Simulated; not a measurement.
CdTe (rock salt), conventional cell a = b = c = 5.999 Å, α = β = γ = 90.00°. The calculation uses the primitive cell of 2 atoms, to which meshes and values per cell refer.

Tetragonal (Bain) path: ratio = (stretch along [001]) / (stretch normal to [001]), with the cubic cell at 1. The volume and, as far as symmetry lets them, the atoms relax at each ratio.

All values below come from PBEsol (plane waves to 420 eV, PAW, scalar-relativistic). Energies are extrapolated to zero smearing. Compression counts positive. Meshes differ from point to point; differences under 0.01 eV/atom mean nothing. k meshes: 13×13×13, 14×14×14, 15×15×15. σ∥ − σ⊥ is the stress along the axis minus that across it. CdTe was relaxed with its symmetry unable to fall. Spin-orbit coupling is left out, though Te is heavy. This is one of several known forms of CdTe; the measured ambient cells at hand have space group No. 216. The zero of ΔE is the cubic cell at ratio 1.

```
c/a of the cube  ΔE (eV/atom)  V (Å³/atom)  σ∥ − σ⊥ (GPa)
---------------  ------------  -----------  -------------
0.660                    0.60        39.63           11.1
0.694                    0.50        36.56           13.1
0.707                    0.47        35.57           13.7
0.729                    0.40        34.06           14.5
0.763                    0.31        32.03           15.1
0.797                    0.23        30.45           14.6
0.831                    0.15        29.21           13.4
0.866                    0.09        28.29           11.1
0.900                    0.05        27.66            8.4
0.934                    0.02        27.26            5.3
0.969                    0.00        27.04            2.3
1.000                    0.00        26.99            0.0
1.003                    0.00        26.99           -0.2
1.037                    0.00        27.06           -2.3
1.071                    0.02        27.24           -3.8
1.106                    0.03        27.52           -5.0
1.140                    0.05        27.88           -6.0
```

Summary:

```
Item                                                  Result
-----------------------------------------  -----------------
Starting structure (ratio 1) on this path  an energy minimum
```

(Under strain, the slope of the energy per volume gives the stress and its curvature an elastic modulus.)
